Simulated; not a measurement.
TiNi (CsCl type, Pm-3m) at seven volumes, r²SCAN (plane waves, PAW), scaled uniformly. One row is withheld.

```
V (Å³/atom)  P (GPa)
-----------  -------
12.145         19.92
12.545         12.23
12.946             ?
13.346          0.00
13.747         -4.83
14.147         -8.96
14.547        -12.49
```

### Question
Fit the shown pressures and predict the withheld one.

### Answer
P = (3/2)B₀(x^(7/2) − x^(5/2))[1 + (3/4)(B′ − 4)(x − 1)] with x = (V₀/V)^(2/3). Least squares on the six rows gives V₀ = 13.346 Å³/atom, B₀ = 173 GPa, B′ = 4.17. At V = 12.946, x = 1.0205 and P = 5.61 GPa. The run itself gave 5.64 GPa.

The first step of the workflow began from a Materials Project structure. The CsCl-type cell is the ordered high-temperature phase of TiNi (austenite), which turns into monoclinic martensite on cooling; the runs are static and leave out thermal motion. The r²SCAN relaxation kept the symmetry of its start; of distortions, only those at the zone centre were tested. No spin polarisation was allowed.

Potentials: the later of the program's two PAW sets.
